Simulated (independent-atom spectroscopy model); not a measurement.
Model calculation of the angle-resolved photoelectron peak ratio of a uniform film on a substrate, with effective attenuation lengths from TPP-2M inelastic mean free paths (nominal band gaps) corrected for elastic scattering by the single-scattering albedo, Dirac-Hartree-Slater cross sections, magic-angle geometry in the dipole approximation. Angles are from the surface normal. Film SrTiO₃ (4.58 g/cm³) on MgO (3.58 g/cm³), photon energy 1486.7 eV, peaks Ti 2p3/2 (film) and Mg 1s (substrate).

Attenuation lengths: 1.78 nm for the film peak in the film, 0.481 nm for the substrate peak in the film and 0.545 nm in the substrate.

Q: The model is R = R∞·[1 − exp(−d/(L_f cos θ))]/exp(−d/(L_s cos θ)), with L_f and L_s the lengths of the film and substrate peaks in the film, and R∞ = 0.4072 the ratio of the two bulk signals. How thick is the film?

| emission angle (°) | film/substrate ratio |
| --- | --- |
| 0 | 1.85 |
| 10 | 1.93 |
| 20 | 2.24 |
| 30 | 2.91 |
| 40 | 4.46 |
| 45 | 6.02 |
| 50 | 8.81 |
| 55 | 14.4 |

A: d = 1.1 nm. At normal emission 1 − exp(−d/L_f) = 0.462 and exp(−d/L_s) = 0.102, which gives R ≈ 1.85.
